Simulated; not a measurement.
Values for one crystal, relaxed and computed with r²SCAN in a plane-wave PAW code; other levels are named.

- Volume per atom: 28.00 Å³
- Electronic character: metallic (no gap)
- Density of states at the Fermi level: 0.31 states/eV per atom (mean over ±0.08 eV)
- Formation energy from the elements (no fitted shifts): -730 meV/atom

**Question.** Pick the material that matches.
(A) Yb2Sn, P6_3/mmc (Yb on 2a, Yb on 2d, Sn on 2c)
(B) YbPd, CsCl type
(C) In3Pd5, Pbam (Pearson symbol oP16)
(D) TiGaPd, P6_3/mmc (Ti on 2a, Ga on 2d, Pd on 2c)

**Answer.** A, Yb2Sn, P6_3/mmc (Yb on 2a, Yb on 2d, Sn on 2c)

The workflow started from an entry of the Crystallography Open Database (COD). Its standing as an ambient phase is unchecked. The r²SCAN relaxation kept the symmetry of its start; its stability against distortions is not shown here. The workflow began spin-polarised and lost its moments. The 4f shell is in the valence. No Hubbard U is applied. The references are the lowest solids computed at this level, not always the standard phases. Spin–orbit coupling is left out wherever it is not named.

Potentials: the later of the program's two PAW sets.
